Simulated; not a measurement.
GaSb:
```yaml
crystal:
  lattice:
    - [2.04994, 1.18353, 3.34682]
    - [-2.04994, 1.18353, 3.34682]
    - [0.00000, -2.36707, 3.34682]
  atoms:
    - { symbol: Ga, position: [0.00000, 0.00000, 0.00000] }
    - { symbol: Sb, position: [0.50000, 0.50000, 0.50000] }
```

Relaxed with PBE. Special points in fractions of this cell's reciprocal vectors: Γ (0.000, 0.000, 0.000); T (0.500, 0.500, 0.500); H2 (0.750, 0.250, 0.500); H0 (0.500, -0.250, 0.250); L (0.500, 0.000, 0.000); S0 (0.375, -0.375, 0.000); S2 (0.625, 0.000, 0.375); F (0.500, 0.000, 0.500).

### Question
List the band energies nearest the Fermi level at these points for plane-wave PAW PBE.

### Answer
In eV from the Fermi level; about four levels below and three above (degenerate sets whole), none deeper than 8.9 eV; points with the same levels are listed once.

| k | below | above |
|---|---|---|
| Γ | -0.29 | 0.14 0.14 0.14 |
| T | -7.31 | 0.45 0.45 2.18 2.18 |
| H2 | -8.53 -5.78 -3.98 -3.98 | 2.07 3.26 6.75 6.75 |
| L | -7.31 | 0.45 0.46 2.18 2.18 |
| S0 | -5.94 -4.47 -1.71 -0.72 | 5.35 6.09 7.06 |
| F | -5.00 -3.97 -2.34 -2.34 | 3.06 8.77 8.77 |

Space group Fm-3m (rock salt). The cell is a constructed one: a structure type filled with these elements; neither database checked (COD, Materials Project) lists it. It is not the phase usual at ambient conditions (space group No. 216). The cell was relaxed with PBE under the symmetry of its start; its stability against distortions is not shown here. Point labels and valley counts follow the cell and symmetry of the run, lower than the named group. Spin–orbit coupling is left out wherever it is not named.

Potentials: the later of the program's two PAW sets.
